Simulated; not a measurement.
# How far is this CdSe from the hull?

Computed with DFT PBE, scalar-relativistic, plane waves, PAW. All cells share a 420 eV cutoff and Γ-centred k meshes spaced at most about 0.3 Å⁻¹ (about 0.25 or finer for metals, 2π included). No spin polarisation.

Formation energies are uncorrected and refer to the elements' standard structures at the same level.

All energies are static (0 K, no zero-point motion). The reference form of Se is held partly by dispersion forces, which this level lacks.

The competitors are the elements and 2 reference phases of this chemical system (from databases or known types: CdSe, CdSe2), relaxed at the same level; other known phases may be missing.

The candidate was reached from: 4-connected net, two elements alternating.

```
CELL_PARAMETERS angstrom
4.28912 0.00000 0.00000
-2.14456 3.71449 0.00000
0.00000 0.00000 9.93838
ATOMIC_POSITIONS crystal
Cd 0.00000 0.50000 0.33333
Cd 0.50000 0.00000 0.00000
Cd 0.50000 0.50000 0.66667
Se 0.50000 0.50000 0.16667
Se 0.00000 0.50000 0.83333
Se 0.50000 0.00000 0.50000
```

Question: Where does it stand against these competitors?

Answer: Not the lowest form: another structure of the same formula lies lower. Its formation energy is -0.525 eV/atom. The lowest competing phase at this composition is this:

```
phase      space group             source  share of atoms  ΔE_f (eV/atom)
 CdSe  F-43m (No. 216)  Materials Project          1.0000          -0.633
```

The candidate lies 108 meV/atom above this phase. The candidate matches no cell in the subsets of the Crystallography Open Database and the Materials Project at hand. It is metastable at best. Whether it is a true minimum wasn't tested by phonons. The Crystallography Open Database lists this formula in another space group (No. 186).
